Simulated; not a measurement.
Polymorphs of Cs, each relaxed with DFT-LDA with PAW potentials:

A: hcp (Mg type) (P6_3/mmc)
a = b = 5.1330 Å, c = 8.4384 Å, α = β = 90.00°, γ = 120.00°

| atom | site | symmetry | x | y | z |
|---|---|---|---|---|---|
| Cs | 2c | -6m2 | 0.3333 | 0.6667 | 0.2500 |

B: I4_1/amd
a = 4.8381 Å, b = 4.8381 Å, c = 17.4896 Å, α = 90.00°, β = 90.00°, γ = 90.00°

| atom | site | symmetry | x | y | z |
|---|---|---|---|---|---|
| Cs | 4b | -4m2 | 0.0000 | 0.0000 | 0.5000 |

Q: Rank these by energy per atom at 0 K (lowest first), as LDA gives it.

A: A (+0 meV/atom), B (+61 meV/atom)

Not the usual ambient phase: A; B. All cells were relaxed under the symmetry of their starts (and spin orders); stability against distortions was not tested throughout. Scalar-relativistic: spin–orbit coupling is off unless named, which matters more the heavier the elements.

Energies hold the estimated change up to a 700 eV cutoff; steps of a few meV lie near the error of the meshes.

Potentials: the earlier of the program's two PAW sets. The files were generated under PBE; for other functionals the program regenerates the frozen cores, and for LDA and PBEsol the local potential too.
